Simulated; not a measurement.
Starting cell, TiPbO₃ (cubic perovskite):

```xyz
5
Lattice="3.9350 0.0000 0.0000 0.0000 3.9350 0.0000 0.0000 0.0000 3.9350" Properties=species:S:1:pos:R:3 pbc="T T T"
Pb     0.0000     0.0000     0.0000
Ti     1.9675     1.9675     1.9675
O      0.0000     1.9675     1.9675
O      1.9675     1.9675     0.0000
O      1.9675     0.0000     1.9675
```

In this cell atom 5 (O, nearest neighbour Ti at 1.968 Å; its periodic images, 3.9 Å or more away, move with it) is moved by s along Cartesian [110], unit vector (0.707, 0.707, 0.000); all other atoms and the cell stay fixed.

Calculation: r2SCAN (plane waves to 500 eV, PAW, scalar-relativistic). k mesh 7×7×7 (Γ-centred), Fermi-Dirac smearing 0.05 eV. The energy includes the smearing's −TS. Spin-orbit coupling is left out, though Pb is heavy. This is a high-temperature form of TiPbO3. TiPbO3 is run without spin polarisation. TiPbO3 was relaxed with its symmetry unable to fall. ΔE is measured from the undisplaced structure.

The scan covers s from -0.200 to 0.200 Å in 11 points.

Problem. Is this a single well or a double well?

Solution. A single well with its minimum at or next to zero displacement.

Problem. Is the energy the same for equal positive and negative displacements?

Solution. Even: the same for both signs. With its periodic images moving along, the atom's site symmetry in this cell is 4/mmm.

Problem. What is the force constant k = d²E/ds² of this move at s = 0?

Solution. 6.18 eV/Å².

(For displaced atoms, the force is minus the slope of the energy, and its curvature is a force constant, which sets phonon frequencies.)
